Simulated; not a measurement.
Problem. Monolayer Ti2CO2 (M2XT2 MXene (fcc sites)-type, P-3m1 in the vacuum cell, 5 atoms) is relaxed with PBE (plane waves, PAW). What in-plane lattice and thickness result?

Solution. a = 3.029 Å; 4.43 Å between the outermost nuclei.

Band gap: 0.33 eV (indirect). Valence-band maximum: at Γ. Conduction-band minimum: at M. Ionisation potential (Kohn–Sham): 5.79 eV. Electron affinity (Kohn–Sham): 5.46 eV. Electron effective mass, in the valley at M: 0.41 along M–K, 4.5 along M–Γ (mₑ). Hole effective mass, in the valley at Γ: band 1: 0.17 mₑ; band 2: 0.12 mₑ.

The layer was typed in or built on a layer type; whether it exists free-standing was not checked. The PBE relaxation kept the symmetry of its start; its stability against distortions is not shown here. No spin polarisation was allowed.

Potentials: the earlier of the program's two PAW sets.
